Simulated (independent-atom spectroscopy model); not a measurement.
Simulated ion backscattering from a thin film (Rutherford cross sections with L'Ecuyer screening, mean atomic weights, no energy loss or resonances); ideal resolution, and atoms about as light as the ion give no peak. Conditions: 2.3 MeV ⁴He ions, scattering angle 170°.

Question: Which composition gives this spectrum?

```tsv
energy (keV)	relative intensity
834	2.7
1144	5.6
2122	100.0
```

In this model the signal per atom, relative to the largest, is 0.00916 for the peak at 834, 0.0185 for the peak at 1144, 1.00 for the peak at 2122.

A. Na₃AuO₂
B. Na₃AuO₃
C. Na₂Au₂O₅
D. Na₂AuO

Answer: B. Assignments: 834 O, 1144 Na, 2122 Au. Intensity over signal per atom gives O 2.7/0.00916 ≈ 300, Na 5.6/0.0185 ≈ 300, Au 100.0/1.00 ≈ 100, in the ratio 3 : 3 : 1.
